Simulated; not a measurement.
TiPbO$_{3}$ (tetragonal-perovskite type, space group P4mm)

```yaml
crystal:
  lattice:
    - [3.84262, 0.00000, 0.00000]
    - [0.00000, 3.84262, 0.00000]
    - [0.00000, 0.00000, 4.48585]
  atoms:
    - { symbol: Ti, position: [0.50000, 0.50000, 0.47505] }
    - { symbol: Pb, position: [0.00000, 0.00000, 0.02357] }
    - { symbol: O, position: [0.50000, 0.50000, 0.86318] }
    - { symbol: O, position: [0.50000, 0.00000, 0.37210] }
    - { symbol: O, position: [0.00000, 0.50000, 0.37210] }
```

This relaxed cell (volume V₀) is scaled evenly in all directions, its shape held. The atoms relax within the cell's symmetry.

Calculation: r2SCAN (plane waves to 500 eV, PAW, scalar-relativistic). k mesh 9×9×8 (Γ-centred), Fermi-Dirac smearing 0.05 eV. E stands for the smeared free energy. Stress and pressure are positive under compression. Some relaxations began with atoms very close together and may have settled on another branch. With the shape held, the modulus is that of even scaling; a crystal free to change shape is softer. Spin-orbit coupling is left out, though Pb is heavy. The PAW data are the program's earlier set. TiPbO3 is run without spin polarisation. TiPbO3 was relaxed with its symmetry unable to fall. The zero of ΔE is the relaxed starting cell.

```csv
V (Å³/atom),ΔE (meV/atom)
11.923,55.2
12.188,33.6
12.453,18.0
12.717,7.6
12.982,1.8
13.247,0.0
13.512,1.7
13.777,6.3
14.042,withheld
14.307,23.2
14.572,34.8
```

Problem. Fit a third-order Birch-Murnaghan form (E₀, V₀, B₀, B₀′ free) to the given rows and predict ΔE at V = 14.042.

Solution. Least squares on the 10 given rows: ΔE = E₀ + (9V₀B₀/16)·y²·[2 + (B₀′ − 4)y], y = (V₀/V)^(2/3) − 1, with V₀ = 13.248 Å³/atom, B₀ = 104.9 GPa (160.2 GPa = 1 eV/Å³; the term in eV is multiplied by 1000), B₀′ = 5.90, E₀ = 0.00 meV/atom; root-mean-square residual 0.03 meV/atom. At 14.042 the fit gives 13.6 meV/atom; the calculation gives 13.6 meV/atom, the same to the digits shown. For the pressure the fit gives -5.1 GPa against the computed -5.1 GPa.

(A scan under strain: stresses follow from slopes of the energy per volume, elastic moduli from its curvatures.)
